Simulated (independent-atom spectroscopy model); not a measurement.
MgH₂Se₂O₆: X-ray fluorescence

Material: MgH₂Se₂O₆, density 3.316 g/cm³ (from a DFT-relaxed cell). Simulated primary fluorescence of a thick homogeneous sample (Sherman equation, xraylib cascade cross sections); no secondary enhancement or detector response. Only a fixed set of main lines is modelled (Kα, Kβ; from Sc Lℓ, Lη, Lα, Lβ1-4,6,15, Lγ1-3; from Gd Mα and Mβ, which are rough), and Siegbahn partners within 80 eV are merged at their weighted mean. Lines under 1 keV or 0.3 % are left out.

Conditions: 17.479 keV photons, incidence 60°, take-off 40° from the surface.

| energy (keV) | assignment | relative intensity | depth (μm) |
| --- | --- | --- | --- |
| 11.208 | Se Kα1,2 | 100.0 | 38 |
| 12.494 | Se Kβ1,3 | 16.8 | 43 |
| 12.652 | Se Kβ2 | 0.93 | 44 |

The depth is the 1/e sampling depth of each line in this geometry.

No peak is listed for Mg, H, O: its lines are not excited, lie outside the range or fall under the cut.
